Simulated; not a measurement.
A run. Input:

Input:
```yaml
crystal:
  lattice:
    - [2.969310029, 0.0, 0.0]
    - [0.0, 2.969310029, 0.0]
    - [0.0, 0.0, 2.969310029]
  atoms:
    - { symbol: Al, position: [0.0, 0.0, 0.0] }
    - { symbol: Ir, position: [0.5, 0.5, 0.5] }
kpoints:
  mp_grid: { grid: [14, 14, 14] }
  band_path:
    path:
      - [[0.0, 0.0, 0.0], [0.0, 0.5, 0.0], [0.5, 0.5, 0.0], [0.0, 0.0, 0.0], [0.5, 0.5, 0.5], [0.0, 0.5, 0.0]]  # Γ-X-M-Γ-R-X
      - [[0.5, 0.5, 0.5], [0.5, 0.5, 0.0]]  # R-M
    npoints: 18
basis: { xc_grid: 2 }
hamiltonian:
  xc: lda
  pseudopotentials: { kind: paw }
scf:
  n_extra_bands: 8
  convergence: { dr2_threshold: 0.0000000001 }
  occupations: { method: gaussian, width: 0.1 }
checkpoint: { write: metal.run }
output:
  forces: true
  stress: true
  eigenvalues: true
  cutoff_correction: 700 eV
  dos:
    e_range: [-15.0, 12.0]
    de: 0.05
    nscf_kmesh: { grid: [21, 21, 21] }
    projected: { site_lists: { cell: [Al, Ir] } }
```

Output (shortened):

```
Pseudopotential: Al, paw, valence charge 3
Pseudopotential: Ir, paw, valence charge 17
Functional definition: SPW92
Crystal: 2 atoms, lattice volume = 26.180 Å³
Basis set: ecut = 420 eV, 485 PW (Γ), exchange–correlation on 40×40×40 points (8 copies of the dense FFT grid, shifted against one another)
Bands: 18, of which v1, the nominal top of the filled ones, is band 10 counted from 1 (9 counted from 0)
Symmetry: 48 space group operations
Space group: Pm-3m (ITA 221), of the structure as read, at distance tolerance 3.0e-5 Å
k-points: 120 of 2744
SCF iter   1: F=—  HF=-12178.177989 eV  |F-HF|=—  |Δ(HF+E_count)|=         —  Δρ=3.94e-3  dr2=2.24e-3  ethr=1.77e-3  ⟨swp⟩=4.9  Hψ=10071  notcnv=0  defer=106
preconditioner: auto → none
SCF iter   2: F=—  HF=-12178.178179 eV  |F-HF|=—  |Δ(HF+E_count)|=   1.90e-4  Δρ=2.39e-3  dr2=1.06e-3  ethr=1.12e-5  ⟨swp⟩=1.9  Hψ=3434  notcnv=0  defer=121
SCF iter   3: F=—  HF=-12178.178035 eV  |F-HF|=—  |Δ(HF+E_count)|=   1.44e-4  Δρ=3.11e-4  dr2=1.80e-5  ethr=5.31e-6  ⟨swp⟩=1.8  Hψ=2743  notcnv=0  defer=121
SCF iter   4: F=—  HF=-12178.178029 eV  |F-HF|=—  |Δ(HF+E_count)|=   5.96e-6  Δρ=6.26e-5  dr2=5.93e-7  ethr=9.01e-8  ⟨swp⟩=2.1  Hψ=2461  notcnv=0  defer=121
SCF iter   5: F=—  HF=-12178.178030 eV  |F-HF|=—  |Δ(HF+E_count)|=   1.17e-6  Δρ=1.37e-5  dr2=1.19e-8  ethr=2.96e-9  ⟨swp⟩=2.0  Hψ=2323  notcnv=0  defer=121
SCF iter   6: F=—  HF=-12178.178030 eV  |F-HF|=—  |Δ(HF+E_count)|=   3.47e-9  Δρ=1.45e-6  dr2=3.14e-10  ethr=5.94e-11  ⟨swp⟩=2.9  Hψ=3077  notcnv=0  defer=121
SCF iter   7: F=-12178.178030 eV  HF=-12178.178030 eV  |F-HF|=1.82e-12  |Δ(HF+E_count)|=  8.91e-11  Δρ=1.40e-7  dr2=1.36e-12  ethr=1.00e-12  ⟨swp⟩=7.7  Hψ=8027  notcnv=0
SCF 1 converged in 7 iterations: F = -12178.178030 eV  dr2 = 1.36e-12
NSCF: frozen V_eff on 110 k-points
NSCF: frozen V_eff on 286 k-points
SCF converged after 7 iterations
Free energy (F): -12178.178030 eV
Harris-Foulkes:  -12178.178030 eV  (|F-HF|=1.82e-12)
Internal energy: -12178.176105 eV  (E = F + TS)
E sigma→0 (E₀):  -12178.177068 eV
Entropy (-TS):   -0.001925 eV (-0.963 meV/atom)
Estimated correction to a cutoff of 700 eV: -0.002643 eV
Fermi energy:    19.308905 eV
--- Per-component energies (eV) ---
  E_band       = -157.134906
  E_kinetic    = 654.398618
  E_local      = -1611.964718  (includes V_loc(G=0)·N_el)
  E_nonlocal   = 90.360311
  E_hartree    = 643.271180
  E_xc         = -308.955695
  E_vxc        = -333.319969  (∫ρ·V_xc dr)
  E_paw        = -9397.256778  (= ΣΔE_a)
  E_vpaw       = -243.151570  (= ΣTr[D̂ρ^β])
  E_aug_tail   = 0.000045  (compensation charges beyond the density's cutoff)
  E_ewald      = -2248.496387
  E_core_change = 0.467319  (= ΣΔE_core)
  E_smearing   = -0.001925  (= −TS)
  E_closure    =  0.000000  (closes the sum)
  Σ components = -12178.178030   (vs F -12178.178030, Δ=0.00e0)
  [band-id]    e_kinetic+e_local+e_nonlocal+2·e_hartree+e_vxc+e_vpaw+e_augmentation_tail = -157.134922   (vs E_band -157.134906, Δ=-1.66e-5)
--- Forces (eV/Å), atoms counted from 1 ---
  atom   1  Al     0.00000000     0.00000000     0.00000000
  atom   2  Ir     0.00000000     0.00000000     0.00000000
  max |Σ_I F_I| component: 0.0 eV/Å
--- Stress (GPa, compression-positive) ---
        0.000097       0.000000       0.000000
        0.000000       0.000097       0.000000
        0.000000       0.000000       0.000097
  P = ⅓ Tr σ = 0.0001 GPa (0.001 kbar)
--- Band table (eV; the first three rows and the last of 120) ---
  k-point 0: bands = ["-73.5714", "-30.3609", "-30.3609", "-30.3609", "6.7556", "13.1945", "13.1945", "17.4180", "17.4180", "17.4180", "23.5104", "23.5104", "23.5104", "29.2274", "29.2274", "31.0123", "37.3243", "37.3243"]
  k-point 1: bands = ["-73.5710", "-30.3697", "-30.3602", "-30.3602", "6.8615", "13.2295", "13.2402", "17.2763", "17.2763", "17.4322", "22.9982", "23.7271", "23.7271", "28.9331", "29.5343", "31.4297", "37.0720", "37.0720"]
  k-point 2: bands = ["-73.5702", "-30.3942", "-30.3583", "-30.3583", "7.1735", "13.3296", "13.3496", "16.9180", "16.9180", "17.4724", "21.9048", "24.3091", "24.3091", "28.1988", "29.9304", "32.7668", "36.2537", "36.2537"]
  k-point 119: bands = ["-73.5527", "-30.4987", "-30.4987", "-30.4987", "12.2990", "12.2990", "12.2990", "19.1123", "19.1123", "20.2529", "21.2639", "21.2639", "21.2639", "25.9378", "27.1227", "27.1227", "27.1227", "43.1835"]
```

Cost: very roughly 12 core-seconds on shared cores.

The workflow started from a Materials Project entry (that database holds measured and hypothetical structures alike); the Crystallography Open Database copy checked does not list it. The cell is AlIr in the ordered CsCl (B2) structure. Whether it is the stable phase at ambient conditions was not checked. The LDA relaxation kept the symmetry of its start; of distortions, only those at the zone centre were tested. No spin polarisation was allowed. Spin–orbit coupling is left out wherever it is not named.

Potentials: the later of the program's two PAW sets.

The program is a plane-wave DFT code.
